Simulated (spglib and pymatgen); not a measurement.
**Mg(AlS2)2 in R-3m**

Space group R-3m, hexagonal axes (No. 166); a = 3.715 Å, b = 3.715 Å, c = 38.883 Å, α = 90.00°, β = 90.00°, γ = 120.00°

```tsv
atom	site	symmetry	x	y	z
Mg	3a	-3m	0.0000	0.0000	0.0000
Al	6c	3m	0.0000	0.0000	0.2420
S	6c	3m	0.0000	0.0000	0.1162
S	6c	3m	0.0000	0.0000	0.2978
```

**Question.** Expand the sites to the full conventional cell.

**Answer.** 21 atoms, in fractional coordinates:

```json
[
 {"atom": "Mg", "x": "0.0000", "y": "0.0000", "z": "0.0000"},
 {"atom": "Mg", "x": "0.3333", "y": "0.6667", "z": "0.6667"},
 {"atom": "Mg", "x": "0.6667", "y": "0.3333", "z": "0.3333"},
 {"atom": "Al", "x": "0.0000", "y": "0.0000", "z": "0.2420"},
 {"atom": "Al", "x": "0.0000", "y": "0.0000", "z": "0.7580"},
 {"atom": "Al", "x": "0.3333", "y": "0.6667", "z": "0.4247"},
 {"atom": "Al", "x": "0.3333", "y": "0.6667", "z": "0.9087"},
 {"atom": "Al", "x": "0.6667", "y": "0.3333", "z": "0.0913"},
 {"atom": "Al", "x": "0.6667", "y": "0.3333", "z": "0.5753"},
 {"atom": "S", "x": "0.0000", "y": "0.0000", "z": "0.1162"},
 {"atom": "S", "x": "0.0000", "y": "0.0000", "z": "0.8838"},
 {"atom": "S", "x": "0.3333", "y": "0.6667", "z": "0.5505"},
 {"atom": "S", "x": "0.3333", "y": "0.6667", "z": "0.7829"},
 {"atom": "S", "x": "0.6667", "y": "0.3333", "z": "0.2171"},
 {"atom": "S", "x": "0.6667", "y": "0.3333", "z": "0.4495"},
 {"atom": "S", "x": "0.0000", "y": "0.0000", "z": "0.2978"},
 {"atom": "S", "x": "0.0000", "y": "0.0000", "z": "0.7022"},
 {"atom": "S", "x": "0.3333", "y": "0.6667", "z": "0.3689"},
 {"atom": "S", "x": "0.3333", "y": "0.6667", "z": "0.9645"},
 {"atom": "S", "x": "0.6667", "y": "0.3333", "z": "0.0355"},
 {"atom": "S", "x": "0.6667", "y": "0.3333", "z": "0.6311"}
]
```

The structure is the DFT-relaxed one (GGA, GGA+U or r2SCAN) of Materials Project entry mp-16755. Worked out with spglib and pymatgen to 0.01 Å.
